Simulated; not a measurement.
A generated cell, not matched to a known phase here, of K₂Rb: P-3m1 (No. 164), hP3; a = b = 7.725 Å, c = 4.780 Å, α = β = 90.00°, γ = 120.00°; K 2d (0.667, 0.333, 0.335); Rb 1a (0.000, 0.000, 0.000). Computed with r2SCAN (plane waves to 500 eV, PAW, scalar-relativistic). Element references, the lowest calculated here: K (Immm, not the ambient form), Rb (I4/mmm, not the ambient form).

Total energies (eV/atom, σ → 0; comparable only within this code, potentials and settings):

```csv
phase,E (eV/atom)
K2Rb (P-3m1),-2120.980
K (Immm),-1542.479
Rb (I4/mmm),-3277.996
```

Question: What is the formation energy of this P-3m1 form of K2Rb from the elements?

Answer: E_f = -2120.980 − [2 × (-1542.479) + 1 × (-3277.996)] / 3 ≈ 0.005 eV/atom. This is zero within the k-mesh error of a few meV/atom, so its sign is not settled.

A lower structure of this composition may exist, and whether it forms at all is not checked here.

Static energies, no anion corrections, no zero-point energy. Not shown to be the ambient phase of their composition (a lower form may be missing, and a cell relaxed within its start's symmetry can be a saddle point): K2Rb (P-3m1). The compounds carry no spin polarisation.
